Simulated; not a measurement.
Input:

Input:
```yaml
crystal:
  lattice:
    - [6.6312132456, 0.0, 0.0]
    - [0.0, 6.6312132456, 0.0]
    - [0.0, 0.0, 27.0]
  periodic: [true, true, false]
  atoms:
    - { symbol: Sn, position: [0.7932754471, 0.5, 0.5094738154] }
    - { symbol: Sn, position: [0.2067245529, 0.5, 0.5094738154] }
    - { symbol: Sn, position: [0.5, 0.7932754471, 0.4905261846] }
    - { symbol: Sn, position: [0.5, 0.2067245529, 0.4905261846] }
kpoints:
  mp_grid: { grid: [10, 10, 1] }
hamiltonian:
  xc: r2scan
  dispersion: d4
  pseudopotentials: { kind: paw }
scf:
  occupations: { method: gaussian, width: 0.1 }
checkpoint: { read: metal.run }
output: { write_density: true, elf: true, volumetric_format: npy }
```

Output (shortened):

```
Pseudopotential: Sn, paw, valence charge 14
Functional definition: r2SCAN
Crystal: 4 atoms, lattice volume = 1187.271 Å³
Basis set: ecut = 500 eV, 30003 PW (Γ), exchange–correlation on 200×200×800 points (64 copies of the dense FFT grid, shifted against one another)
Bands: 34, of which v1, the nominal top of the filled ones, is band 28 counted from 1 (27 counted from 0)
Symmetry: 8 space group operations
Space group: P-4m2 (ITA 115), of the structure as read, at distance tolerance 1.1e-4 Å
k-points: 21 of 100
Stability of the state it starts from, as read at its close in the unpolarized treatment …
iter 1 solved again at ethr=3.35e-8 eV; its pass at ethr=3.10e-3 eV (dr2=1.87e-5 eV) is discarded
SCF iter   1: F=—  HF=-24151.448894 eV  |F-HF|=—  |Δ(HF+E_count)|=         —  Δρ=2.54e-7  dr2=7.69e-10  dr2_τ=3.05e-11  ethr=3.35e-8  ⟨swp⟩=6.9  Hψ=7780  notcnv=0
preconditioner: auto → LDOS
SCF iter   2: F=-24151.448900 eV  HF=-24151.448900 eV  |F-HF|=9.75e-10  |Δ(HF+E_count)|=   5.67e-6  Δρ=3.25e-7  dr2=1.45e-9  dr2_τ=5.05e-11  ethr=1.37e-12  ⟨swp⟩=18.1  Hψ=4587  notcnv=0
SCF 1 converged in 2 iterations: F = -24151.448900 eV  dr2 = 1.45e-9
SCF converged after 2 iterations
Free energy (F): -24151.448900 eV
Harris-Foulkes:  -24151.448900 eV  (|F-HF|=9.75e-10)
Internal energy: -24151.440951 eV  (E = F + TS)
E sigma→0 (E₀):  -24151.444925 eV
Entropy (-TS):   -0.007949 eV (-1.987 meV/atom)
Fermi energy:    -4.550088 eV
--- Per-component energies (eV) ---
  E_band       = -1211.669794
  E_kinetic    = 742.849483
  E_local      = -44364.904125  (includes V_loc(G=0)·N_el)
  E_nonlocal   = -130.860534
  E_hartree    = 22192.512785
  E_xc         = -1493.785541
  E_vxc        = -412.835967  (∫ρ·V_xc dr)
  E_paw        = -16638.885087  (= ΣΔE_a)
  E_vpaw       = -1458.674650  (= ΣTr[D̂ρ^β])
  E_aug_tail   = -0.000001  (compensation charges beyond the density's cutoff)
  E_vtau       = 27.730298  (kinetic-family band-sum trace: ∫τ·v_τ [+ j·A + Jᵃ·Aᵃ] dr)
  E_ewald      = 15538.856493
  E_disp       = -0.165704  (pairwise vdW)
  E_core_change = 2.941279  (= ΣΔE_core)
  E_smearing   = -0.007949  (= −TS)
  E_closure    =  0.000000  (closes the sum)
  Σ components = -24151.448900   (vs F -24151.448900, Δ=0.00e0)
  [band-id]    e_kinetic+e_local+e_nonlocal+2·e_hartree+e_vxc+e_vpaw+e_augmentation_tail+e_vtau = -1211.669928   (vs E_band -1211.669794, Δ=-1.34e-4)
--- Band table (eV; the first three rows and the last of 21) ---
  k-point 0: bands = ["-27.1130", "-26.9485", "-26.9253", "-26.9253", "-26.9061", "-26.8210", "-26.8122", "-26.7495", "-26.7495", "-26.7397", "-26.7138", "-26.6105", "-26.6105", "-26.6042", "-26.5960", "-26.5692", "-26.5692", "-26.5025", "-26.5025", …
  k-point 1: bands = ["-27.1083", "-26.9696", "-26.9308", "-26.9035", "-26.9032", "-26.8201", "-26.8139", "-26.7543", "-26.7498", "-26.7382", "-26.7089", "-26.6119", "-26.6095", "-26.6051", "-26.5981", "-26.5688", "-26.5664", "-26.5020", "-26.5018", …
  k-point 2: bands = ["-27.0946", "-26.9953", "-26.9446", "-26.8978", "-26.8751", "-26.8224", "-26.8139", "-26.7657", "-26.7508", "-26.7340", "-26.6975", "-26.6142", "-26.6078", "-26.6070", "-26.6026", "-26.5697", "-26.5592", "-26.5001", "-26.4995", …
  k-point 20: bands = ["-27.0951", "-26.9853", "-26.9853", "-26.8328", "-26.8328", "-26.8037", "-26.8037", "-26.7882", "-26.7669", "-26.7164", "-26.7011", "-26.6317", "-26.6317", "-26.6270", "-26.5714", "-26.5470", "-26.5470", "-26.5407", "-26.5351", …
  the weakly bound empty levels are not read free of the cell's end (no_gap_told)
```

Cost: roughly 120 core-seconds on shared cores.

The layer was typed in or built on a layer type; whether it exists free-standing was not checked. The cell was relaxed with r²SCAN+D4 under the symmetry of its start; its stability against distortions is not shown here. The pairwise dispersion correction was not fitted to metals. Scalar-relativistic: spin–orbit coupling is off unless named, which matters more the heavier the elements.

Potentials: the later of the program's two PAW sets.

The program is a plane-wave DFT code.
